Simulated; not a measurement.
**NaCl: computed property card**

NaCl:
```cif
data_ClNa
_chemical_formula_sum 'Na1 Cl1'
_space_group_name_H-M_alt 'P 1'
_space_group_IT_number 1
_cell_length_a 3.44708
_cell_length_b 3.44708
_cell_length_c 3.44708
_cell_angle_alpha 90.000
_cell_angle_beta 90.000
_cell_angle_gamma 90.000
loop_
_space_group_symop_operation_xyz
  'x, y, z'
loop_
_atom_site_label
_atom_site_type_symbol
_atom_site_fract_x
_atom_site_fract_y
_atom_site_fract_z
_atom_site_occupancy
Na1 Na 0.00000 0.00000 0.00000 1
Cl1 Cl 0.50000 0.50000 0.50000 1
```

Space group Pm-3m (No. 221), CsCl type; conventional cell a = 3.447 Å, b = 3.447 Å, c = 3.447 Å, α = 90.00°, β = 90.00°, γ = 90.00°.

Method: plane-wave PAW PBEsol. Geometry: relaxed at this level of theory. Other levels are named where they apply.

Cell and energy:

```yaml
volume_per_atom: 20.48 Å³
density: 2.37 g/cm³
Formation energy from the elements (no fitted shifts): -1.67 eV/atom
```

Electronic structure:

```yaml
band_gap: 4.00 eV (indirect)
valence_band_maximum: at M
conduction_band_minimum: at Γ
smallest_direct_gap_on_the_standard_path: 4.54 eV
electron_effective_mass: 0.36 mₑ (isotropic)
hole_effective_mass: 0.49, 4.2, 4.2 mₑ (principal values)
HSE06 gap on the PBEsol cell: 5.47 eV
```

Mechanics:

```yaml
Bulk modulus (Birch–Murnaghan fit): 28.6 GPa
Pressure derivative B′: 4.7
Elastic constants (relaxed ions, GPa): C11 = 81.9, C12 = 2.0, C44 = -0.9
mechanical_stability: marginal (the smallest eigenvalue of C is near zero)
```

Dielectric response:

```yaml
Electronic dielectric constant ε∞ (DFPT): 2.79
Static dielectric constant ε0 (ions relaxed, cell fixed): 15.3
Born charges (a third of the trace): Na +1.18, Cl -1.18 e
```

Phonons:

```yaml
Highest zone-centre frequency (without LO–TO term): 98 cm⁻¹
zone_centre_stability: no imaginary mode at Γ
dynamical_stability_on_the_path: unstable, down to 73i cm⁻¹
```

This is a known high-pressure phase of the composition, computed here at zero pressure and temperature. The PBEsol relaxation kept the symmetry of its start. The references are the lowest solids computed at this level, not always the standard phases (solids in place of the gases).

Potentials: the earlier of the program's two PAW sets. The files were generated under PBE; for other functionals the program regenerates the frozen cores, and for LDA and PBEsol the local potential too.
